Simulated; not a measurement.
The cell whose phonons are given is a generated cell of Ru: the first start was made by placing the elements on the sites of a structure type, and the end was not matched to a known phase here, so it may be hypothetical. Known forms of Ru include space group No. 194.

Phonons of a relaxed structure of Ru by density-functional perturbation theory (low response-accuracy setting, no LO–TO term) at Γ and zone-boundary points with q components 0 or ½ of the primitive reciprocal vectors. Computed with PBE (plane waves to 420 eV, PAW, scalar-relativistic). Γ-centred k-mesh 16×16×16, Fermi–Dirac smearing 0.05 eV. The values are rounded to 5 cm⁻¹; in metals and narrow-gap cells they move by 10 % and more with mesh and smearing.

```yaml
crystal:
  lattice:
    - [1.35873, 0.78446, 6.47500]
    - [-1.35873, 0.78446, 6.47500]
    - [0.00000, -1.56893, 6.47500]
  atoms:
    - { symbol: Ru, position: [0.00000, 0.00000, 0.00000] }
    - { symbol: Ru, position: [0.22063, 0.22063, 0.22063] }
    - { symbol: Ru, position: [0.77937, 0.77937, 0.77937] }
```

Space group R-3m (No. 166), AFLOW prototype A_hR3_166_ac (C19, as in Sm).

Problem. Are there soft modes? Where, and how strong?

Solution. No instability shows at these points (nothing beyond 15i cm⁻¹, the threshold used here). Other wavevectors were not sampled, so this does not prove stability.

Problem. Give the phonon wavenumbers.

Solution. 
```csv
q,wavenumbers (cm⁻¹; i marks imaginary)
Γ,"0 (×3), 130 (×2), 185 (×3), 255"
"L (½, 0, 0)","120, 125, 160, 165, 175, 195, 205, 245 (×2)"
"F (½, ½, 0)","125, 130 (×2), 160, 175, 190, 210, 240 (×2)"
"T (½, ½, ½)","90 (×4), 165 (×2), 190 (×2), 235"
```

No spin polarisation in the result.
